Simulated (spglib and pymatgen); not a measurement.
Film: CoBr2, P-3m1 (No. 164), a = b = 3.7432 Å, c = 6.4128 Å, α = β = 90.00°, γ = 120.00°.

Substrate: CaF2, Fm-3m (No. 225), a = b = c = 5.5160 Å, α = β = γ = 90.00°; face (110).

Q: How well do low-index faces of CoBr2 match CaF2 (110)? Give a small common cell within about 3 % in length and 1 % in angle.

A: Several could match; the one computed here: lattice matching after Zur and McGill, cells up to 250 Å², about 3 % in length and 1 % in angle, strain as put on the film; geometry alone, chemistry at the interface ignored.

| film face | film meshes | substrate meshes | area (Å²) | side 1 (Å) | side 2 (Å) | angle (°) | strain 1 (%) | strain 2 (%) |
|---|---|---|---|---|---|---|---|---|
| (001) | 18 | 10 | 215.2 | 13.51 | 16.08 | 82.0 | +0.1 | -1.4 |
| (100) | 9 | 10 | 215.2 | 11.03 | 19.50 | 90.0 | -1.8 | +1.4 |
| (110) | none | – | – | – | – | – | – | – |
| (012) | none | – | – | – | – | – | – | – |

CaF2: The structure is the DFT-relaxed one (GGA, GGA+U or r2SCAN) of Materials Project entry mp-2741.

Structure: Materials Project mp-30033, relaxed with DFT. Worked out with spglib and pymatgen to 0.01 Å.
